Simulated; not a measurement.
Input file for the program:

Input:
```yaml
crystal:
  lattice:
    - [3.8304219811, 0.0, 0.0]
    - [0.0, 3.8304219811, 0.0]
    - [0.0, 0.0, 3.8304219811]
  atoms:
    - { symbol: Tl, position: [0.0, 0.0, 0.0] }
    - { symbol: Cl, position: [0.5, 0.5, 0.5] }
kpoints:
  mp_grid: { grid: [5, 5, 5] }
hamiltonian:
  xc: hse06
  pseudopotentials: { kind: paw }
scf:
  n_extra_bands: 6
  occupations: { method: fixed }
output:
  eigenvalues: true
  eigenstates:
    e_range: [-9.0, 11.7]
    kpoints:
      - [0.0, 0.0, 0.5]  # VBM
      - [0.0, 0.0, 0.5]  # CBM
      - [0.0, 0.0, 0.0]  # GAMMA
      - [0.5, 0.5, 0.5]  # R
      - [0.5, 0.5, 0.0]  # M
      - [0.0, 0.5, 0.0]  # X
```

Output (shortened):

```
Pseudopotential: Tl, paw, valence charge 13
Pseudopotential: Cl, paw, valence charge 7
Functional definition: HSE06
davidson cushion auto → on  (no smearing: the cushion is to keep the highest requested band from converging to the state above it …
Crystal: 2 atoms, lattice volume = 56.200 Å³
Basis set: ecut = 420 eV, 1045 PW (Γ)
Bands: 16, of which v1, the nominal top of the filled ones, is band 10 counted from 1 (9 counted from 0)
Symmetry: 48 space group operations
Space group: Pm-3m (ITA 221), of the structure as read, at distance tolerance 3.8e-5 Å
k-points: 10 of 125
SCF iter   1: F=—  HF=-12525.598249 eV  |F-HF|=—  |Δ(HF+E_count)|=         —  Δρ=1.34e-3  dr2=1.63e-3  ethr=1.77e-3  ⟨swp⟩=9.8  Hψ=805  notcnv=0
preconditioner: auto → none
SCF iter   2: F=-12525.597889 eV  HF=-12525.598021 eV  |F-HF|=1.33e-4  |Δ(HF+E_count)|=   2.27e-4  Δρ=4.64e-4  dr2=1.76e-4  ethr=8.13e-6  ⟨swp⟩=5.3  Hψ=576  notcnv=0  defer=1
SCF 1 stopped early in 2 iterations: F = -12525.597889 eV  dr2 = 1.76e-4
Crystal: 2 atoms, lattice volume = 56.200 Å³
Exchange kernel: α = 0.2500, screened, ω = 0.2079 Å⁻¹, Wigner–Seitz truncation, v(0) = 1044.4161 eV·Å³, q-mesh 5×5×5, nearest image of the exchange supercell L …
Frozen-core exchange: fock
SCF iter   1: F=—  HF=-12529.756312 eV  |F-HF|=—  |Δ(HF+E_count)|=         —  Δρ=5.12e-3  dr2=1.75e-2  ethr=8.81e-6  ⟨swp⟩=6.9  Hψ=758  notcnv=0
preconditioner: auto → none
SCF iter   2: F=—  HF=-12529.750185 eV  |F-HF|=—  |Δ(HF+E_count)|=   6.13e-3  Δρ=1.76e-3  dr2=1.57e-3  ethr=8.81e-6  ⟨swp⟩=3.8  Hψ=542  notcnv=0
SCF iter   3: F=—  HF=-12529.753974 eV  |F-HF|=—  |Δ(HF+E_count)|=   3.79e-3  Δρ=8.79e-4  dr2=4.68e-4  ethr=5.72e-6  ⟨swp⟩=3.3  Hψ=389  notcnv=0
iter 4 solved again at ethr=7.60e-8 eV; its pass at ethr=2.24e-6 eV (dr2=1.52e-5 eV) is discarded
SCF iter   4: F=—  HF=-12529.753819 eV  |F-HF|=—  |Δ(HF+E_count)|=   1.55e-4  Δρ=1.79e-4  dr2=1.97e-5  ethr=7.60e-8  ⟨swp⟩=4.1  Hψ=815  notcnv=0
SCF iter   5: F=-12529.753837 eV  HF=-12529.753838 eV  |F-HF|=1.21e-6  |Δ(HF+E_count)|=   1.88e-5  Δρ=4.34e-5  dr2=2.45e-6  ethr=7.60e-8  ⟨swp⟩=3.9  Hψ=405  notcnv=0  defer=1
SCF 2 stopped early in 5 iterations: F = -12529.753837 eV  dr2 = 2.45e-6
hybrid outer 1: dexx = +4.299e-3 eV, tail = 9.63e-6 eV
Crystal: 2 atoms, lattice volume = 56.200 Å³
Exchange kernel: α = 0.2500, screened, ω = 0.2079 Å⁻¹, Wigner–Seitz truncation, v(0) = 1044.4161 eV·Å³, q-mesh 5×5×5, nearest image of the exchange supercell L …
Frozen-core exchange: fock
SCF iter   1: F=—  HF=-12529.753691 eV  |F-HF|=—  |Δ(HF+E_count)|=         —  Δρ=4.58e-5  dr2=8.35e-7  ethr=2.41e-7  ⟨swp⟩=3.1  Hψ=396  notcnv=0
preconditioner: auto → none
iter 2 solved again at ethr=1.93e-10 eV; its pass at ethr=3.57e-9 eV (dr2=3.87e-8 eV) is discarded
SCF iter   2: F=-12529.753690 eV  HF=-12529.753690 eV  |F-HF|=1.27e-8  |Δ(HF+E_count)|=   3.10e-7  Δρ=1.33e-5  dr2=7.35e-8  ethr=1.93e-10  ⟨swp⟩=2.6  Hψ=883  notcnv=0
SCF 3 converged in 2 iterations: F = -12529.753690 eV  dr2 = 7.35e-8
hybrid outer 2: dexx = +2.139e-7 eV, tail = 1.55e-7 eV, Δε = 2.57e-3 eV (about 3.76e-4 eV left of the loop's levels)
NSCF: frozen V_eff on 6 k-points
hybrid SCF converged: 2 outer / 7 inner (+2 warm-up), last move |dexx| = 2.14e-7 eV, tail = 1.55e-7 eV
Stability not checked (fock_operator)
Free energy (F): -12529.753691 eV
Frozen-core exchange: fock
Harris-Foulkes:  -12529.753691 eV  (|F-HF|=1.27e-8)
Internal energy: -12529.753691 eV  (E = F + TS)
E sigma→0 (E₀):  -12529.753691 eV
Fermi energy:    4.383722 eV
--- Per-component energies (eV) ---
  E_band       = -67.721324
  E_kinetic    = 493.798459
  E_local      = -1191.200417  (includes V_loc(G=0)·N_el)
  E_nonlocal   = 345.449884
  E_hartree    = 423.461430
  E_xc         = -270.195191
  E_vxc        = -211.046717  (∫ρ·V_xc dr)
  E_exx        = -43.101701  (= α·E_x^exact, valence–valence)
  E_paw        = -10851.404193  (= ΣΔE_a)
  E_vpaw       = -265.440593  (= ΣTr[D̂ρ^β])
  E_aug_tail   = 0.000126  (compensation charges beyond the density's cutoff)
  E_ewald      = -1436.954866
  E_core_change = 0.392779  (= ΣΔE_core)
  E_smearing   =  0.000000  (= −TS)
  E_closure    =  0.000000  (closes the sum)
  Σ components = -12529.753691   (vs F -12529.753691, Δ=0.00e0)
  [band-id]    e_kinetic+e_local+e_nonlocal+2·e_hartree+e_vxc+2·e_exx+e_vpaw+e_augmentation_tail = -67.719801   (vs E_band -67.721324, Δ=1.52e-3)
--- Band table (eV; the first three rows and the last of 10) ---
  k-point 0: bands = ["-10.6450", "-6.5618", "-6.5618", "-6.3240", "-6.3240", "-6.3240", "-0.0116", "2.7887", "2.7887", "2.7887", "13.4263", "13.4263", "13.6914", "13.6914", "13.6914", "18.5256"]
  k-point 1: bands = ["-10.5549", "-6.5571", "-6.5002", "-6.3530", "-6.3530", "-6.3215", "-0.4831", "2.9389", "2.9389", "3.2787", "10.7942", "13.1961", "13.1961", "13.6771", "15.5781", "19.5917"]
  k-point 2: bands = ["-10.4003", "-6.5493", "-6.4055", "-6.3990", "-6.3990", "-6.3174", "-1.1254", "3.1978", "3.1978", "4.3837", "8.0750", "12.4183", "12.4183", "14.2681", "17.5806", "18.6349"]
  k-point 9: bands = ["-10.1019", "-6.4876", "-6.4876", "-6.4406", "-6.2756", "-6.2756", "1.4696", "2.2027", "2.2027", "2.7672", "8.4821", "8.4821", "9.4341", "17.5116", "18.0894", "18.0894"]
```

Cost: roughly 50 core-seconds on shared cores.

The points marked VBM and CBM come from a semilocal run.

The cell was relaxed with r²SCAN+D4 under the symmetry of its start; phonons on a q-mesh show no instability. Scalar-relativistic: spin–orbit coupling is off unless named, which matters more the heavier the elements.

Potentials: the later of the program's two PAW sets.

The program is a plane-wave DFT code.
